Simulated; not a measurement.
A starting guess for BP:

```
CELL_PARAMETERS angstrom
      3.17331     0.00000     0.00000
     -1.58665     2.74817     0.00000
      0.00000     0.00000     4.42281
ATOMIC_POSITIONS crystal
  B  0.00000 0.00000 0.00000
  B  0.00000 0.00000 0.50000
  P  0.33333 0.66667 0.25000
  P  0.66667 0.33333 0.75000
```

### Question
What pressure does PBE (plane waves, PAW) find here?

### Answer
12.2 GPa.

### Question
Cell and atoms are relaxed under the start's symmetry. What changes?

### Answer
The volume grows by 7.2 % and the energy changes by -98 meV/atom; space group P6_3/mmc. Structure at the end of this first relaxation, on a coarse k-mesh:
```
CELL_PARAMETERS angstrom
      3.07352     0.00000     0.00000
     -1.53676     2.66174     0.00000
      0.00000     0.00000     5.05381
ATOMIC_POSITIONS crystal
  B  0.00000 0.00000 0.00000
  B  0.00000 0.00000 0.50000
  P  0.33333 0.66667 0.25000
  P  0.66667 0.33333 0.75000
```

The cell is a constructed one: a structure type filled with these elements; neither database checked (COD, Materials Project) lists it. It is not the phase usual at ambient conditions (space group No. 216). The cell was relaxed with PBE under the symmetry of its start; whether a distortion lowers the energy is not shown.

Potentials: the later of the program's two PAW sets.
